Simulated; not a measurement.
An unnamed-code run. Input:

Unnamed-code input:
```yaml
crystal:
  lattice:
    - [5.5094782635, 2.9110833272, 0.0]
    - [-5.5094782635, 2.9110833272, 0.0]
    - [-1.6562123967, 0.0, 4.6464016858]
  atoms:
    - { symbol: Ca, position: [0.2752590816, 0.7247409184, 0.3337481968] }
    - { symbol: Ca, position: [0.7247409184, 0.2752590816, 0.6662518032] }
    - { symbol: Mn, position: [0.0, 0.0, 0.5] }
    - { symbol: Mn, position: [0.259249238, 0.259249238, 0.0] }
    - { symbol: Mn, position: [0.740750762, 0.740750762, 0.0] }
    - { symbol: O, position: [0.6024599658, 0.3975400342, 0.9577111535] }
    - { symbol: O, position: [0.3975400342, 0.6024599658, 0.0422888465] }
    - { symbol: O, position: [0.0963988317, 0.9036011683, 0.9019627127] }
    - { symbol: O, position: [0.9036011683, 0.0963988317, 0.0980372873] }
    - { symbol: O, position: [0.6773960943, 0.8774727729, 0.6088050162] }
    - { symbol: O, position: [0.3226039057, 0.1225272271, 0.3911949838] }
    - { symbol: O, position: [0.8774727729, 0.6773960943, 0.3911949838] }
    - { symbol: O, position: [0.1225272271, 0.3226039057, 0.6088050162] }
kpoints:
  mp_grid: { grid: [6, 6, 6] }
  band_path:
    path:
      - [[0.0, 0.0, 0.0], [0.3286636712, 0.3286636712, 0.0]]  # Γ-C
      - [[-0.3286636712, 0.6713363288, 0.0], [-0.5, 0.5, 0.0], [0.0, 0.0, 0.0], [-0.5, 0.5, 0.5], [-0.2696637637, 0.7303362363, 0.5]]  # C_2-Y_2-Γ-M_2-D
      - [[0.2696637637, 0.2696637637, 0.5], [0.0, 0.0, 0.5], [0.0, 0.0, 0.0]]  # D_2-A-Γ
      - [[0.0, 0.5, 0.5], [0.0, 0.0, 0.0], [0.0, 0.5, 0.0]]  # L_2-Γ-V_2
      - [VBM, CBM]
    npoints: 7
hamiltonian:
  xc: r2scan
  pseudopotentials: { kind: paw }
magnetization: { spin_polarized: true }
scf:
  n_extra_bands: 30
  convergence: { dr2_threshold: 0.0000000001 }
  occupations: { method: gaussian, width: 0.02 }
checkpoint: { write: static.run }
output:
  forces: true
  stress: true
  eigenvalues: true
  cutoff_correction: 700 eV
  dos:
    e_range: [-15.0, 12.0]
    de: 0.05
    nscf_kmesh: { grid: [8, 8, 9] }
    projected: { site_lists: { cell: [Ca, Mn, O] } }
```

Output (shortened):

```
Pseudopotentials: kind: paw
Pseudopotential: Ca, paw, valence charge 10
Pseudopotential: Mn, paw, valence charge 15
Pseudopotential: O, paw, valence charge 6
Functional definition: r2SCAN
Crystal: 13 atoms, lattice volume = 149.043 Å³
Basis set: ecut = 500 eV, 3783 PW (Γ), exchange–correlation on 192×192×144 points (64 copies of the dense FFT grid, shifted against one another)
Bands: 87, of which v1, the nominal top of the filled ones, is band 57 counted from 1 (56 counted from 0)
Symmetry: 4 space group operations
Space group: C2/m (ITA 12), of the structure as read, at distance tolerance 5.3e-5 Å
k-points: 68 of 216
PAW frozen core: Ca, regenerated for the run's functional
PAW frozen core: Mn, regenerated for the run's functional
PAW frozen core: O, regenerated for the run's functional
Initial density: superposition of atomic densities (chi_scale 0.1, normalization cell, long waves kept (reshape's long-wave potential 0.02 eV rms))
Initial wavefunctions: pseudopotential atomic-orbital guess
Eigensolver: davidson
Functional: x = r2scan, c = r2scan; τ floored in thin density (d = 2e-4 eV/Å³)
SCF iter   1: F=—  HF=-19905.447560 eV  |F-HF|=—  |Δ(HF+E_count)|=         —  Δρ=7.54e-2 (↑7.54e-2 ↓4.00e-2)  dr2=1.41e1  dr2_τ=1.32e-1  dr2_m=1.75e0  M=9.000 μB ∫|m|=9.576 μB  β_m=1.00  ethr=3.10e-3  ⟨swp⟩=7.0  Hψ=53834  notcnv=0  defer=963
Mixer restart at iter 1: flushing history
all-band conjugate gradients solve this SCF's bands
preconditioner: auto → Resta (q_TF=auto, 2.605 Å⁻¹)
spin=Collinear: Resta preconditioning applied to the charge; magnetization (m = ρ↑ − ρ↓) channel mixes plain (no charge-response kernel on spin).
SCF iter   2: F=—  HF=-19906.140074 eV  |F-HF|=—  |Δ(HF+E_count)|=   6.93e-1  Δρ=2.43e-2 (↑2.43e-2 ↓2.40e-2)  dr2=3.70e0  dr2_τ=5.47e-2  dr2_m=3.63e-2  M=9.000 μB ∫|m|=9.535 μB  β_m=1.00  ethr=3.10e-3  ⟨swp⟩=2.0  Hψ=22441  notcnv=0  defer=3128  κ⁻¹=1.0e0(r=1)
SCF iter   3: F=—  HF=-19910.494229 eV  |F-HF|=—  |Δ(HF+E_count)|=    4.35e0  Δρ=1.53e-2 (↑1.53e-2 ↓1.53e-2)  dr2=1.51e0  dr2_τ=1.29e-2  dr2_m=1.44e-3  M=9.000 μB ∫|m|=9.461 μB  β_m=1.00  ethr=3.10e-3  ⟨swp⟩=2.0  Hψ=12852  notcnv=0  defer=3128  κ⁻¹=6.4e-2(r=2)…
SCF iter   4: F=—  HF=-19913.941893 eV  |F-HF|=—  |Δ(HF+E_count)|=    3.45e0  Δρ=1.11e-2 (↑1.10e-2 ↓1.11e-2)  dr2=8.44e-1  dr2_τ=5.55e-3  dr2_m=6.75e-4  M=9.000 μB ∫|m|=9.431 μB  β_m=1.00  ethr=1.34e-3  ⟨swp⟩=2.2  Hψ=15293  notcnv=0  defer=3128  κ⁻¹=9.9e-3(r=3)
SCF iter   5: F=—  HF=-19915.978135 eV  |F-HF|=—  |Δ(HF+E_count)|=    2.04e0  Δρ=5.19e-3 (↑5.19e-3 ↓5.01e-3)  dr2=1.29e-1  dr2_τ=1.74e-3  dr2_m=1.28e-3  M=9.000 μB ∫|m|=9.415 μB  β_m=1.00  ethr=7.47e-4  ⟨swp⟩=2.3  Hψ=20524  notcnv=0  defer=3076  κ⁻¹=9.3e-4(r=4)
SCF iter   6: F=—  HF=-19915.962493 eV  |F-HF|=—  |Δ(HF+E_count)|=         —  Δρ=3.18e-3 (↑3.13e-3 ↓3.18e-3)  dr2=4.59e-2  dr2_τ=7.54e-4  dr2_m=6.27e-5  M=9.000 μB ∫|m|=9.409 μB  β_m=1.00  ethr=1.14e-4  ⟨swp⟩=2.0  Hψ=13588  notcnv=0  defer=3070
Mixer restart at iter 6: flushing history
SCF iter   7: F=—  HF=-19915.966171 eV  |F-HF|=—  |Δ(HF+E_count)|=   3.68e-3  Δρ=2.33e-3 (↑2.32e-3 ↓2.33e-3)  dr2=2.83e-2  dr2_τ=3.88e-4  dr2_m=4.41e-6  M=9.000 μB ∫|m|=9.409 μB  β_m=1.00  ethr=4.07e-5  ⟨swp⟩=2.0  Hψ=12910  notcnv=0  defer=3070  κ⁻¹=1.0e0(r=1)…
SCF iter   8: F=—  HF=-19915.975365 eV  |F-HF|=—  |Δ(HF+E_count)|=   9.19e-3  Δρ=6.00e-4 (↑5.54e-4 ↓6.00e-4)  dr2=2.18e-3  dr2_τ=2.50e-5  dr2_m=1.35e-5  M=9.000 μB ∫|m|=9.411 μB  β_m=1.00  ethr=2.51e-5  ⟨swp⟩=2.3  Hψ=17156  notcnv=0  defer=3070  κ⁻¹=6.1e-3(r=2)
SCF iter  22: F=-19915.975833 eV  HF=-19915.975833 eV  |F-HF|=1.46e-11  |Δ(HF+E_count)|=  2.18e-11  Δρ=8.16e-8 (↑7.57e-8 ↓8.16e-8)  dr2=2.91e-11  dr2_τ=4.23e-13  dr2_m=1.42e-13  M=9.000 μB ∫|m|=9.410 μB  ethr=1.00e-12  ⟨swp⟩=10.8  Hψ=64746  notcnv=0
SCF 1 converged in 22 iterations: F = -19915.975833 eV  dr2 = 2.91e-11
Stability not checked (another_mixer)
NSCF: frozen V_eff on 68 k-points
NSCF: frozen V_eff on 68 k-points
NSCF: frozen V_eff on 68 k-points
NSCF: frozen V_eff on 68 k-points
NSCF: frozen V_eff on 68 k-points
NSCF: frozen V_eff on 47 k-points
NSCF: frozen V_eff on 11 k-points
NSCF: frozen V_eff on 33 k-points
NSCF: frozen V_eff on 13 k-points
NSCF: frozen V_eff on 7 k-points
NSCF: frozen V_eff on 6 k-points
NSCF: frozen V_eff on 14 k-points
NSCF: frozen V_eff on 2 k-points
NSCF: frozen V_eff on 75 k-points
NSCF: frozen V_eff on 165 k-points
SCF converged after 22 iterations
Magnetization: 9.0000 μB (61.0000 up, 52.0000 down)
Absolute magnetization: 9.4352 μB (∫|ρ↑−ρ↓|, with the PAW one-centre terms)
Spin contamination: 0.1111 ħ² per cell (⟨S²⟩ above its minimum at these occupations)
Per-site moments (μB) at R_I (Å): [(0.007751066167626007, 0.9302910731191643), (0.007751066167626123, 0.9302910731191643), (2.5337986914480397, 0.7804408004576336), (2.481051466872201, 0.7651898763692473), (2.481051466872201, 0.7651898763692474), (0.05392047405671463, 0.7651898763692473), (0.0539204740567148, 0.7651898763692473), (0.0002921268220352063, 0.7875860837243346), (0.00029212682203499707, 0.7875860837243347), (0.04635361319733107, 0.7778614533490261), (0.04635361319733131, 0.7778614533490262), (0.046353613197331556, 0.7778614533490262), (0.04635361319733154, 0.7778614533490261)]
Free energy (F): -19915.975833 eV
Harris-Foulkes:  -19915.975833 eV  (|F-HF|=1.46e-11)
Internal energy: -19915.975833 eV  (E = F + TS)
E sigma→0 (E₀):  -19915.975833 eV
Estimated correction to a cutoff of 700 eV: -0.042731 eV
Fermi energy:    9.222519 eV
--- Per-component energies (eV) ---
  E_band       = -1331.231553
  E_kinetic    = 2870.430973
  E_local      = -12455.920875  (includes V_loc(G=0)·N_el)
  E_nonlocal   = 1220.044545
  E_hartree    = 4986.800074
  E_xc         = -1194.182885
  E_vxc        = -1723.341870  (∫ρ·V_xc dr)
  E_paw        = -6920.830690  (= ΣΔE_a)
  E_vpaw       = -1326.794983  (= ΣTr[D̂ρ^β])
  E_aug_tail   = 0.008065  (compensation charges beyond the density's cutoff)
  E_vtau       = 110.741981  (kinetic-family band-sum trace: ∫τ·v_τ [+ j·A + Jᵃ·Aᵃ] dr)
  E_ewald      = -8420.779054
  E_core_change = -1.545987  (= ΣΔE_core)
  E_smearing   =  0.000000  (= −TS)
  E_closure    =  0.000000  (closes the sum)
  Σ components = -19915.975833   (vs F -19915.975833, Δ=0.00e0)
  [band-id]    e_kinetic+e_local+e_nonlocal+2·e_hartree+e_vxc+e_vpaw+e_augmentation_tail+e_vtau = -1331.232016   (vs E_band -1331.231553, Δ=-4.62e-4)
--- Forces (eV/Å), atoms counted from 1 ---
  atom   1  Ca     0.00055515     0.00000000    -0.00042820
  atom   2  Ca    -0.00055515     0.00000000     0.00042820
  atom   3  Mn     0.00000000     0.00000000     0.00000000
  atom   4  Mn     0.00000000     0.00414647     0.00000000
  atom   5  Mn     0.00000000    -0.00414647     0.00000000
  atom   6  O     -0.00239404     0.00000000    -0.00022407
  atom   7  O      0.00239404     0.00000000     0.00022407
  atom   8  O      0.00120543     0.00000000     0.00090027
  atom   9  O     -0.00120543     0.00000000    -0.00090027
  atom  10  O     -0.00093474    -0.00046269    -0.00064595
  atom  11  O      0.00093474     0.00046269     0.00064595
  atom  12  O      0.00093474    -0.00046269     0.00064595
  atom  13  O     -0.00093474     0.00046269    -0.00064595
  max |Σ_I F_I| component: 0.00e0 eV/Å
--- Stress (GPa, compression-positive) ---
        0.005129       0.000000       0.003731
        0.000000      -0.006950       0.000000
        0.003613       0.000000       0.013277
  P = ⅓ Tr σ = 0.0038 GPa (0.038 kbar)
  The stress holds the Pulay correction. Without it, at fixed plane waves, as pw.x and ABINIT print it: P = -0.1079 GPa
  The stress includes an estimate of the error left by incomplete SCF convergence (largest component 0.0000 GPa).
--- Band table (eV; the first three rows and the last of 136) ---
  k-point 0 ↑: bands = ["-76.4468", "-76.4255", "-76.4191", "-43.9875", "-43.9437", "-43.9128", "-43.9072", "-43.8636", "-43.8604", "-43.8364", "-43.8046", "-43.7949", "-31.2490", "-31.2191", "-12.0288", "-12.0122", "-11.8904", "-11.7111", "-11.6264", "-11.4841", "-11.4172", "-10.2201", "-9.9697", "-9.8053", "-9.6302", "-9.6162", "-9.1636", "-9.0863", "1.7556", "2.2915", "2.4271", "2.6471", "2.7438", "2.9760", "3.3091", "3.4554", "3.7084", "3.7800", "3.8909", "3.9698", "4.1782", "4.6720", "4.8978", "5.2506", "5.5526", "5.7515", "5.8149", "6.0623", "6.1701", "6.1980", "6.3637", "6.7925", "6.8614", "6.9290", "6.9951", "7.0221", "7.3712", "7.3980", "7.5693", "7.6982", "8.0829", "10.6290", "10.6516", "11.0786", "11.2366", "11.4497", "11.4935", "14.0625", "15.4542", "15.5882", "15.8515", "16.6067", "16.6262", "17.0555", "17.1485", "17.1980", "17.3061", "17.5489", "19.4584", "19.7104", "20.7738", "21.2595", "22.0094", "22.0780", "22.5305", "22.6048", "23.0439"]
  k-point 1 ↑: bands = ["-76.4464", "-76.4258", "-76.4191", "-43.9882", "-43.9407", "-43.9141", "-43.9087", "-43.8631", "-43.8579", "-43.8394", "-43.8007", "-43.7984", "-31.2486", "-31.2194", "-12.0895", "-12.0340", "-11.8940", "-11.7340", "-11.6183", "-11.4855", "-11.2202", "-10.2909", "-9.9397", "-9.7603", "-9.7340", "-9.5554", "-9.1996", "-9.1290", "1.8340", "2.2334", "2.4588", "2.5425", "2.9149", "2.9951", "3.3036", "3.4336", "3.5368", "3.6452", "3.9977", "4.0026", "4.6048", "4.6265", "4.8692", "5.2877", "5.3633", "5.5532", "5.9691", "6.0386", "6.0898", "6.3478", "6.3970", "6.5498", "6.7584", "6.8541", "6.9800", "7.1661", "7.4106", "7.4207", "7.6614", "7.7612", "8.0311", "10.5872", "10.6556", "10.9970", "11.3093", "11.3268", "11.5196", "14.3127", "15.4539", "15.5272", "16.0018", "16.5468", "16.5834", "17.0236", "17.0491", "17.2520", "17.3820", "17.5237", "19.6676", "19.8481", "20.2873", "21.2741", "21.9014", "22.2413", "22.4118", "22.6565", "23.1490"]
  k-point 2 ↑: bands = ["-76.4458", "-76.4265", "-76.4191", "-43.9895", "-43.9336", "-43.9181", "-43.9116", "-43.8618", "-43.8515", "-43.8442", "-43.8067", "-43.7943", "-31.2477", "-31.2200", "-12.1582", "-12.0439", "-11.9321", "-11.7695", "-11.6061", "-11.4887", "-10.8413", "-10.3293", "-9.9880", "-9.9186", "-9.6446", "-9.5027", "-9.2973", "-9.2108", "1.9304", "2.2043", "2.2321", "2.9099", "3.1156", "3.1378", "3.2374", "3.3094", "3.4659", "3.6905", "3.8378", "3.9391", "4.5558", "4.7905", "5.0828", "5.2169", "5.2505", "5.4911", "5.7585", "6.0315", "6.1907", "6.3928", "6.4203", "6.5302", "6.5550", "6.8405", "6.8972", "7.2065", "7.4498", "7.4685", "7.7944", "7.8721", "8.0035", "10.4947", "10.6118", "10.9164", "11.0160", "11.3067", "11.7343", "14.8223", "15.4035", "15.4649", "16.2291", "16.4668", "16.6372", "16.8982", "16.9223", "17.2603", "17.4732", "17.6535", "19.1159", "20.2762", "20.2814", "21.4055", "21.8438", "21.9932", "22.2499", "22.5050", "22.7262"]
  k-point 67 ↓: bands = ["-72.4073", "-72.3981", "-72.3769", "-40.0298", "-39.9316", "-39.8844", "-39.8455", "-39.8262", "-39.8232", "-39.8064", "-39.7757", "-39.7363", "-31.2343", "-31.2079", "-12.0124", "-11.9870", "-11.9265", "-11.7049", "-11.6915", "-11.4722", "-10.6694", "-10.6087", "-9.8740", "-9.7198", "-9.4648", "-9.4630", "-9.2051", "-9.0154", "2.6220", "2.6993", "3.3210", "3.6887", "3.7212", "3.7987", "3.9858", "4.0611", "4.1085", "4.4961", "4.5089", "4.6823", "4.7814", "5.7669", "5.8160", "6.0344", "6.2409", "6.2588", "6.2990", "6.4782", "6.7423", "6.7920", "7.3428", "7.4500", "10.3794", "10.4485", "10.9232", "10.9309", "11.0625", "11.1399", "11.1869", "11.3894", "11.5544", "12.3199", "12.3733", "12.5659", "12.5831", "12.7206", "13.2006", "14.9972", "15.4134", "15.5929", "16.3580", "16.4771", "16.5995", "17.0396", "17.4001", "17.4251", "17.6242", "18.2225", "18.6363", "19.7873", "20.4461", "21.1924", "21.4081", "21.5375", "22.0583", "23.5247", "24.2338"]
  band table: 87 of 87 bands, residual norms ≤ 1.0e-3 eV
```

Cost: very roughly 30 core-minutes on shared cores.

The workflow started from a Materials Project entry (that database holds measured and hypothetical structures alike); the Crystallography Open Database files this formula in space group No. 12, but the cells were not matched. Whether it is the stable phase at ambient conditions was not checked. The cell was relaxed with r²SCAN under the symmetry of its start; whether a distortion lowers the energy is not shown. The run started spin-polarised, from site moments not listed in the input above. Spin order of the final state: ferromagnetic, the only order run, not a proven ground state. Other orbital occupations within this spin state were not tried. No Hubbard U is applied.

Potentials: the later of the program's two PAW sets.

The unnamed code is a plane-wave DFT program.
